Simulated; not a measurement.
Simulated powder pattern, Cu Kα, λ = 1.54184 Å (kinematic, ideal powder, no thermal factors, no anomalous dispersion; the 30 strongest lines at most, above 1 %, up to 2θ = 90°):

| 2θ (°) | I/Imax (%) |
|---|---|
| 8.60 | 24 |
| 17.25 | 6.3 |
| 25.99 | 3.5 |
| 32.67 | 51 |
| 33.85 | 8.4 |
| 34.90 | 37 |
| 37.18 | 100 |
| 42.22 | 4.0 |
| 48.55 | 24 |
| 55.89 | 2.8 |
| 58.31 | 32 |
| 59.07 | 1.4 |
| 61.29 | 1.4 |
| 64.08 | 32 |
| 64.91 | 1.6 |
| 68.47 | 5.1 |
| 69.79 | 27 |
| 71.21 | 15 |
| 73.70 | 2.6 |
| 79.21 | 5.2 |
| 82.97 | 3.3 |

The pattern belongs to a structure relaxed with DFT-PBEsol with PAW potentials.

Task: Which compound is it?
(A) AlGa3N4, P3m1 (Pearson symbol hP8)
(B) InGaSbAs, Pmm2 (In on 1a, As on 1b, Ga on 1d, Sb on 1c)
(C) InGa3Sb3As, Pmm2 (Pearson symbol oP8)
(D) SnMo2N, P6_3/mmc (Sn on 2d, Mo on 4f, N on 2a)

Result: A, AlGa3N4, P3m1 (Pearson symbol hP8)

Task: Give the lattice parameters.

Result: a = 3.165 Å, c = 10.283 Å.

The start of the workflow was typed in or built on a structure type; neither database checked (COD, Materials Project) lists it. Its standing as an ambient phase is unchecked. The PBEsol relaxation kept the symmetry of its start; whether a distortion lowers the energy is not shown.

Potentials: the earlier of the program's two PAW sets. The files were generated under PBE; for other functionals the program regenerates the frozen cores, and for LDA and PBEsol the local potential too.
